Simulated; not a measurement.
ZrIr3 in space group I4/mmm (No. 139; Ir on 2b, Ir on 4d, Zr on 2a), the unnamed program at the PBEsol level (PAW), all energies at zero smearing, with the estimated change up to a 700 eV cutoff added, with one set of potentials and settings (totals compare only within such a set). Cell of 4 atoms (3 Ir, 1 Zr): -39532.245 eV.

```tsv
element	reference phase	E (eV/atom)
Ir	Fm-3m, 1 atoms in the cell	-11800.4472
Zr	Cmmm, 3 atoms in the cell	-4128.6684
```

Formation energy per atom, worked out: (-39532.245 − 3×(-11800.4472) − 1×(-4128.6684))/4 = -0.559 eV/atom (-54 kJ per mol of atoms), at 0 K, without zero-point energy or fitted corrections.

A made-up cell: these elements were put on the sites of a structure type; neither database checked (COD, Materials Project) lists it. COD files the formula under space group No. 221. Whether it is the stable phase at ambient conditions was not checked. The PBEsol relaxation kept the symmetry of its start; its stability against distortions is not shown here. No spin polarisation was allowed. The references are the lowest solids computed at this level, not always the standard phases. Scalar-relativistic: spin–orbit coupling is off unless named, which matters more the heavier the elements.

Potentials: the earlier of the program's two PAW sets. The files were generated under PBE; for other functionals the program regenerates the frozen cores, and for LDA and PBEsol the local potential too.
